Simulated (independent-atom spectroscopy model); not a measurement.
Calculated: specular X-ray reflectivity by Parratt recursion with Névot-Croce roughness and Henke factors; no beam divergence or background; θ is the grazing angle of incidence, not 2θ. Photon energy 8047.8 eV (λ = 1.5406 Å).

Problem. A film of Nb₂O₅ lies on Si (density 2.33 g/cm³, roughness 0.51 nm). What thickness, density and surface roughness give this curve?

```
θ (°)  log₁₀ R
  0.1    -0.01
 0.15    -0.02
  0.2    -0.04
 0.25    -0.14
  0.3    -0.48
 0.35    -1.44
  0.4    -1.86
 0.45    -1.72
  0.5    -2.04
 0.55    -2.78
  0.6    -3.00
 0.65    -2.70
  0.7    -2.80
 0.75    -3.28
  0.8    -4.20
 0.85    -3.71
  0.9    -3.50
 0.95    -3.68
    1    -4.31
 1.05    -5.51
  1.1    -4.40
 1.15    -4.23
  1.2    -4.45
 1.25    -5.20
  1.3    -6.01
 1.35    -5.03
  1.4    -4.91
 1.45    -5.15
  1.5    -5.80
 1.55    -6.06
  1.6    -5.60
 1.65    -5.53
  1.7    -5.76
 1.75    -6.18
  1.8    -6.29
 1.85    -6.11
  1.9    -6.11
 1.95    -6.29
    2    -6.54
 2.05    -6.63
  2.1    -6.59
 2.15    -6.63
  2.2    -6.78
 2.25    -6.94
  2.3    -7.02
 2.35    -7.06
  2.4    -7.13
 2.45    -7.24
  2.5    -7.36
 2.55    -7.45
```

Solution. The curve was made with thickness 17.6 nm, density 3.98 g/cm³ and roughness 1 nm. In a fit the fringe spacing fixes the thickness, the fringe contrast, and the critical angle where the film's is the higher one, the density, and the decay at high angle the roughness. Three successive clear minima on this grid, from 1.55° to 2.05°, give λ/(2Δsin θ) ≈ 18 nm without a refraction correction.
